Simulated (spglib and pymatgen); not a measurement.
## Ba2N: a form to analyse

Space group R-3m, hexagonal axes (No. 166); a = 4.0456 Å, b = 4.0456 Å, c = 23.0249 Å, α = 90.00°, β = 90.00°, γ = 120.00°

```tsv
atom	site	symmetry	x	y	z
Ba	6c	3m	0.0000	0.0000	0.2681
N	3a	-3m	0.0000	0.0000	0.0000
```

Problem. Which reflections appear in the electron diffraction pattern down [1 -1 0]?

Solution. one of each Friedel pair, out to 0.78 1/Å (kinematic intensities, thin crystal, no double diffraction; above 0.5 % of the strongest):

```json
[
 {"hkl": "003", "g (1/Å)": "0.130", "d (Å)": "7.675", "I (%)": "80"},
 {"hkl": "006", "g (1/Å)": "0.261", "d (Å)": "3.837", "I (%)": "100"},
 {"hkl": "009", "g (1/Å)": "0.391", "d (Å)": "2.558", "I (%)": "62"},
 {"hkl": "110", "g (1/Å)": "0.494", "d (Å)": "2.023", "I (%)": "89"},
 {"hkl": "113", "g (1/Å)": "0.511", "d (Å)": "1.956", "I (%)": "13"},
 {"hkl": "1 1 -3", "g (1/Å)": "0.511", "d (Å)": "1.956", "I (%)": "13"},
 {"hkl": "0 0 12", "g (1/Å)": "0.521", "d (Å)": "1.919", "I (%)": "6.5"},
 {"hkl": "116", "g (1/Å)": "0.559", "d (Å)": "1.789", "I (%)": "25"},
 {"hkl": "1 1 -6", "g (1/Å)": "0.559", "d (Å)": "1.789", "I (%)": "25"},
 {"hkl": "119", "g (1/Å)": "0.630", "d (Å)": "1.587", "I (%)": "24"},
 {"hkl": "1 1 -9", "g (1/Å)": "0.630", "d (Å)": "1.587", "I (%)": "24"},
 {"hkl": "0 0 15", "g (1/Å)": "0.651", "d (Å)": "1.535", "I (%)": "49"},
 {"hkl": "1 1 12", "g (1/Å)": "0.718", "d (Å)": "1.392", "I (%)": "3.2"},
 {"hkl": "1 1 -12", "g (1/Å)": "0.718", "d (Å)": "1.392", "I (%)": "3.2"},
 {"hkl": "0 0 18", "g (1/Å)": "0.782", "d (Å)": "1.279", "I (%)": "8.3"}
]
```

The structure is the DFT-relaxed one (GGA, GGA+U or r2SCAN) of Materials Project entry mp-1892. By spglib and pymatgen, symprec 0.01 Å.
